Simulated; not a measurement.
CoGe:
```cif
data_Co4Ge4
_chemical_formula_sum 'Co4 Ge4'
_space_group_name_H-M_alt 'P213'
_space_group_IT_number 198
_space_group_name_Hall 'P 2ac 2ab 3'
_cell_length_a 4.57981
_cell_length_b 4.57981
_cell_length_c 4.57981
_cell_angle_alpha 90.000
_cell_angle_beta 90.000
_cell_angle_gamma 90.000
loop_
_atom_site_label
_atom_site_type_symbol
_atom_site_symmetry_multiplicity
_atom_site_Wyckoff_symbol
_atom_site_fract_x
_atom_site_fract_y
_atom_site_fract_z
_atom_site_occupancy
Co1 Co 4 a 0.13639 0.13639 0.13639 1
Ge1 Ge 4 a 0.83961 0.83961 0.83961 1
```

This is the r²SCAN-relaxed structure.

Problem. All from r²SCAN in a plane-wave PAW code, unless another level is named. Estimate the electronic character.

Solution. metallic (no gap).

Problem. Predict the formation energy from the elements (no fitted shifts).

Solution. -21 meV/atom.

Problem. Next, the gap with spin–orbit coupling?

Solution. none (metallic).

Space group P2_13. The workflow started from a Materials Project entry (that database holds measured and hypothetical structures alike); the Crystallography Open Database copy checked does not list it. Whether it is the stable phase at ambient conditions was not checked. The cell was relaxed with r²SCAN under the symmetry of its start; its stability against distortions is not shown here. The run is not spin-polarised. The references are the lowest solids computed at this level, not always the standard phases. Spin–orbit coupling is left out wherever it is not named.

Potentials: the later of the program's two PAW sets.
